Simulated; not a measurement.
Zr (hcp (Mg type), space group No. 194) at seven volumes, plane-wave PAW LDA, shape and atoms relaxed at each. One row is withheld.

| V (Å³/atom) | P (GPa) |
|---|---|
| 19.825 | 10.92 |
| 20.479 | 6.84 |
| 21.132 | 3.22 |
| 21.786 | 0.00 |
| 22.439 | -2.87 |
| 23.093 | ? |
| 23.747 | -7.71 |

Q: Fit the shown pressures and predict the withheld one.

A: Third-order Birch–Murnaghan: P = (3/2)B₀(x^(7/2) − x^(5/2))[1 + (3/4)(B′ − 4)(x − 1)] with x = (V₀/V)^(2/3). Least squares on the six rows gives V₀ = 21.785 Å³/atom, B₀ = 101.4 GPa, B′ = 2.88. At V = 23.093, x = 0.9619 and P = -5.43 GPa. The run itself gave -5.44 GPa.

Space group P6_3/mmc (hcp (Mg type)). The LDA relaxation kept the symmetry of its start. No spin polarisation was allowed.

Potentials: the earlier of the program's two PAW sets. The files were generated under PBE; for other functionals the program regenerates the frozen cores, and for LDA and PBEsol the local potential too.
